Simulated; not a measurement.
Crystals of one structure type (wurtzite) and one family of elements, relaxed and computed with DFT-LDA with PAW potentials.

```csv
crystal,V (Å³/atom),"highest Γ mode, no LO–TO term (cm⁻¹)"
BN,5.75,1135
AlN,10.21,730
GaN,11.05,698
BP,11.32,?
BAs,13.23,714
GaAs,21.97,270
```

**Question.** Fit a straight line to ln ω against ln V and predict the withheld value.

**Answer.** Least squares on the 5 shown rows: ln ω = -1.03 × ln V + (8.971), with a scatter of 17.1 %. For BP this gives 647. The run itself gave 818, a miss of 20.9 % of that.

Not the usual ambient phase: BN, wurtzite; BP, wurtzite; BAs, wurtzite; GaAs, wurtzite. All cells were relaxed under the symmetry of their starts (and spin orders); stability against distortions was not tested throughout. Scalar-relativistic: spin–orbit coupling is off unless named, which matters more the heavier the elements.

Potentials: the earlier of the program's two PAW sets. The files were generated under PBE; for other functionals the program regenerates the frozen cores, and for LDA and PBEsol the local potential too.
